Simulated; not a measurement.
**Structure search for Hf₂Cr₃Si**

The calculation used DFT PBE, scalar-relativistic, plane waves, PAW. All cells share a 420 eV cutoff and Γ-centred k meshes spaced at most about 0.3 Å⁻¹ (about 0.25 or finer for metals, 2π included). Spin is collinear in cells that carry moments; the others ran without spin or lost their moments.

The zero of energy is the elements' standard structures at the same level; no fitted shifts are applied.

Temperature and zero-point effects are left out. Only the structures computed here compete, so a lower one can exist. These runs have no spin–orbit coupling, which can matter for Hf. The magnetic state reached may not be the lowest.

Invented guesses were relaxed alike, and ends that match in structure, energy and magnetic state were merged. ΔE counts from the first row. Coordination counts Cr or Hf atoms around Si (for each partner element, those within 1.25 times its shortest distance or 1.15 times the sum of covalent radii, where it is the nearest in units of that sum or under 1.3). The ends were matched against large subsets of the Crystallography Open Database and the Materials Project, so a missing match doesn't prove that a structure is unreported.

| # | reached from | type and space group | atoms | Å³/atom | coordination | ΔE (meV/atom) | gap on mesh (eV) | moments | in databases |
| --- | --- | --- | --- | --- | --- | --- | --- | --- | --- |
| 1 | random cell | P4mm (No. 99) | 6 | 15.6 | Si 9 | 0 | 0.00 | none | no match |
| 2 | random cell | P-6m2 (No. 187) | 6 | 19.1 | Si 9 | 764 | 0.00 | opposed, unequal moments (Cr +2.1, Cr -1.1 μB) | no match |
| 3 | random cell | I4/mmm (No. 139) | 6 | 19.0 | Si 6 | 1028 | 0.00 | none | no match |

The lowest: Space group P4mm (No. 99), tetragonal, a = 3.660 Å, c = 7.009 Å. Around Hf on its first site lie 4 Si at 2.69 Å, 5 Cr at 3.00–3.13 Å, 4 Hf at 3.33 Å and 4 Hf at 3.66 Å; Hf on its second site is surrounded by 4 Cr at 2.79 Å, 1 Si at 2.83 Å, 4 Cr at 3.12 Å, 4 Hf at 3.33 Å and 4 Hf at 3.66 Å; around Cr on a site of symmetry 2mm lie 2 Cr at 2.37 Å, 2 Si at 2.47 Å, 4 Cr at 2.59 Å and 4 Hf at 3.00–3.12 Å; Cr on a site of symmetry 4mm is surrounded by 4 Cr at 2.37 Å, 4 Hf at 2.79 Å and 1 Hf at 3.13 Å; Si is surrounded by 4 Cr at 2.47 Å and 5 Hf at 2.69–2.83 Å. Its energy over the elements is −0.13 eV/atom. It lies below the elements, which doesn't yet make it stable against other compounds or structures. An observed structure of this formula, if there is one, may be missing.

```
CELL_PARAMETERS angstrom
3.65985 0.00000 0.00000
0.00000 3.65985 0.00000
0.00000 0.00000 7.00851
ATOMIC_POSITIONS crystal
Hf 0.00000 0.00000 0.74922
Hf 0.50000 0.50000 0.04859
Cr 0.50000 0.00000 0.40964
Cr 0.00000 0.50000 0.40964
Cr 0.00000 0.00000 0.19571
Si 0.50000 0.50000 0.64531
```

The second: Space group P-6m2 (No. 187), hexagonal, a = 3.906 Å, c = 8.666 Å. Hf has 1 Cr at 2.63 Å, 3 Cr at 2.83 Å, 3 Si at 2.83 Å and 1 Hf at 3.41 Å; around Cr on its first site lie 3 Cr at 2.26 Å; Si has 3 Cr at 2.26 Å and 6 Hf at 2.83 Å; Cr on its second site has 3 Si at 2.26 Å and 6 Hf at 2.83 Å; 1 more site not described. Counting Cr or Hf atoms around Si, the first and the second both have Si 9. Shaken at random and relaxed again, row 1 came back. Cells without such a test can be saddle points.

```cif
data_structure
_symmetry_space_group_name_H-M 'P 1'
_symmetry_Int_Tables_number 1
_cell_length_a 3.9062
_cell_length_b 3.9062
_cell_length_c 8.6657
_cell_angle_alpha 90.000
_cell_angle_beta 90.000
_cell_angle_gamma 120.000
_cell_volume 114.51
loop_
_atom_site_label
_atom_site_type_symbol
_atom_site_fract_x
_atom_site_fract_y
_atom_site_fract_z
_atom_site_occupancy
Hf1 Hf 0.33333 0.66667 0.80309 1
Hf2 Hf 0.33333 0.66667 0.19691 1
Cr1 Cr 0.66667 0.33333 0.50000 1
Si1 Si 0.66667 0.33333 0.00000 1
Cr2 Cr 0.00000 0.00000 0.00000 1
Cr3 Cr 0.33333 0.66667 0.50000 1
```

Some structure types and database cells were kept out of the candidates from the start, so a known form may be missing.
